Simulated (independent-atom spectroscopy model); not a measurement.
# Angle-resolved photoemission from 0.37 nm Ta on SrTiO₃

Simulated: angle-resolved photoelectron peak ratio of a uniform film on a substrate, with effective attenuation lengths from TPP-2M inelastic mean free paths (nominal band gaps) corrected for elastic scattering by the single-scattering albedo, Dirac-Hartree-Slater cross sections, magic-angle geometry in the dipole approximation. Angles are from the surface normal. Film Ta (14.89 g/cm³) on SrTiO₃ (5.12 g/cm³), photon energy 1486.7 eV, peaks Ta 4d5/2 (film) and O 1s (substrate).

Attenuation lengths: 1.58 nm for the film peak in the film, 1.27 nm for the substrate peak in the film and 1.58 nm in the substrate.

The ratio is R = R∞·[1 − exp(−d/(L_f cos θ))]/exp(−d/(L_s cos θ)), with L_f and L_s the first two lengths and R∞ = 3.101 the ratio of the bulk signals, which holds the third.

| emission angle (°) | film/substrate ratio |
| --- | --- |
| 0 | 0.868 |
| 10 | 0.884 |
| 20 | 0.934 |
| 30 | 1.03 |
| 40 | 1.20 |
| 45 | 1.32 |
| 50 | 1.49 |
| 55 | 1.73 |
